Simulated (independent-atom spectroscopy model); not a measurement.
# Ion backscattering of CuHgSI

Material: CuHgSI, density 6.727 g/cm³ (from a cell in the Crystallography Open Database). Calculated for a thin film: kinematic factor at the mean atomic weight, Rutherford cross section in the laboratory frame with L'Ecuyer screening, area = atoms × cross section. Energy loss, isotope splitting and nuclear resonances are left out, resolution is ideal, and atoms about as light as the ion give no peak.

Input settings:

```yaml
task: "rbs"
elements: ["Cu", "Hg", "S", "I"]
counts: [1, 1, 1, 1]
density: 6.727   # g/cm^3
ion: "He"
ion_energy: 2.0   # MeV
scattering_angle: 120   # deg
```

Conditions: 2 MeV ⁴He ions, scattering angle 120°.

```csv
energy (keV),assignment,relative intensity,kinematic factor,cross section (b/sr)
1372,S,4.0,0.6861,0.578
1655,Cu,13.3,0.8276,1.92
1819,I,44.2,0.9097,6.40
1884,Hg,100.0,0.9419,14.5
```

Question: How do the shares of the listed intensity compare with the atomic fractions?

Answer: Hg: 61.9 % of the intensity, 25.0 % of the atoms; I: 27.4 % of the intensity, 25.0 % of the atoms; Cu: 8.2 % of the intensity, 25.0 % of the atoms; S: 2.5 % of the intensity, 25.0 % of the atoms. The Rutherford cross section grows roughly as Z².
